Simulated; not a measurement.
Ga2BiAs:
```xyz
4
Lattice="2.1167 1.2221 6.9731 -2.1167 1.2221 6.9731 0.0000 -2.4441 6.9731" Properties=species:S:1:pos:R:3 pbc="T T T"
Ga     0.0000     0.0000    18.4711
Ga     0.0000     0.0000     7.6979
Bi     0.0000     0.0000    10.4377
As     0.0000     0.0000     0.0023
```

Relaxed with PBEsol. Special points in fractions of this cell's reciprocal vectors: Γ (0.000, 0.000, 0.000); T (0.500, 0.500, 0.500); H2 (0.813, 0.187, 0.500); H0 (0.500, -0.187, 0.187); L (0.500, 0.000, 0.000); S0 (0.344, -0.344, 0.000); S2 (0.656, 0.000, 0.344); F (0.500, 0.000, 0.500).

### Question
List the band energies nearest the Fermi level at these points for DFT-PBEsol with spin–orbit coupling with PAW potentials.

### Answer
In eV from the Fermi level; about four levels below and three above (degenerate sets whole), none deeper than 8.9 eV; points with the same levels are listed once.

```csv
k,below,above
Γ,-1.19 -1.19 -0.05 -0.05,0.44 0.44 0.76 0.76
T,-1.03 -1.03 -0.30 -0.30,0.38 0.38 1.21 1.21
H2,-2.71 -2.59 -2.16 -1.94,1.35 1.53 1.65
L,-2.76 -2.76 -1.67 -1.67,0.94 0.94 1.88 1.88
S0,-2.83 -2.63 -2.14 -1.97,1.26 1.29 2.20
F,-0.89 -0.89 -0.17 -0.17,0.80 0.80 0.93 0.93
```

Space group R3m. The workflow started from a Materials Project entry (that database holds measured and hypothetical structures alike); the Crystallography Open Database copy checked does not list it. Its standing as an ambient phase is unchecked. Symmetry was held in the PBEsol relaxation; of distortions, only those at the zone centre were tested.

Potentials: the later of the program's two PAW sets.
